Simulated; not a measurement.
An input:

Input:
```yaml
crystal:
  lattice:
    - [2.8699987404, 0.0, 0.0]
    - [-1.4349993702, 2.485491818, 0.0]
    - [0.0, 0.0, 5.6]
  atoms:
    - { symbol: W, position: [0.0, 0.0, 0.0], spin: 2.0 }
    - { symbol: W, position: [0.0, 0.0, 0.5], spin: 2.0 }
    - { symbol: N, position: [0.3333333333, 0.6666666667, 0.25], spin: 0.0 }
    - { symbol: N, position: [0.6666666667, 0.3333333333, 0.75], spin: 0.0 }
kpoints:
  mp_grid: { grid: [10, 10, 5] }
basis: { xc_grid: 2 }
hamiltonian:
  xc: pbe
  pseudopotentials: { paw: { folder: ./paw }, kind: paw }
magnetization: { spin_polarized: true }
scf:
  occupations: { method: gaussian, width: 0.05 }
relax:
  f_tol: 0.02
  max_steps: 150
  cell: {}
output: { eigenvalues: true, populations: true }
```

Q: How many symmetry operations and irreducible k-points will the run report?

A: 24 operations, 42 of 500 k-points.

Q: With a cutoff of 420 eV, how many plane waves at Γ?

A: 799.

It took around 50 core-seconds (rough) on shared server cores.

Space group P6_3/mmc (NiAs type). The start of the workflow was typed in or built on a structure type; neither database checked (COD, Materials Project) lists it. COD files the formula under space group No. 187, 225, so this cell is another polymorph or a model. Its standing as an ambient phase is unchecked. The cell was relaxed with PBE under the symmetry of its start; its stability against distortions is not shown here. The workflow began spin-polarised and lost its moments. Spin–orbit coupling is left out wherever it is not named.

Potentials: the earlier of the program's two PAW sets.

The program is a plane-wave DFT code.
